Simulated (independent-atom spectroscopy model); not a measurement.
**Photoelectron survey of LaSi₃Rh**

Material: LaSi₃Rh, density 6.019 g/cm³ (from a DFT-relaxed cell). Simulated without chemical shifts from Dirac-Slater cross sections, dipole angular factors and TPP-2M paths; analyser transmission is flat. The TPP-2M gap parameter is set to 0, which shortens the paths if the solid is an insulator. Listed are full shells bound by more than 14 eV, with kinetic energy above 150 eV and area above 1 % of the strongest (a doublet is listed only if both partners pass the cuts on binding and kinetic energy, and then whole if its stronger partner passes 1 %); Auger lines and the 2s levels of N, O and F are left out, and shallow levels are bands in real solids.

Conditions: photon energy 1486.7 eV, 45° between source and analyser.

```csv
binding energy (eV),assignment,relative intensity
16.8,La 5p3/2,2.8
19.3,La 5p1/2,1.4
34.3,La 5s,1.4
47.3,Rh 4p3/2,6.9
50.5,Rh 4p1/2,3.6
81.4,Rh 4s,3.2
99.2,Si 2p3/2,10.4
99.8,Si 2p1/2,5.3
102.5,La 4d5/2,23.6
105.3,La 4d3/2,16.3
149.7,Si 2s,15.6
196.0,La 4p3/2,16.0
205.8,La 4p1/2,7.7
274.7,La 4s,6.0
307.2,Rh 3d5/2,45.7
311.9,Rh 3d3/2,31.4
496.5,Rh 3p3/2,33.3
521.3,Rh 3p1/2,16.5
628.1,Rh 3s,10.7
836.0,La 3d5/2,100.0
853.0,La 3d3/2,68.2
1128.0,La 3p3/2,29.1
1209.0,La 3p1/2,11.4
```

**Question.** How do the shares of the listed intensity compare with the atomic fractions?

**Answer.** La: 60.8 % of the intensity, 20.0 % of the atoms; Rh: 32.4 % of the intensity, 20.0 % of the atoms; Si: 6.7 % of the intensity, 60.0 % of the atoms. Subshell cross sections and mean free paths differ from peak to peak.
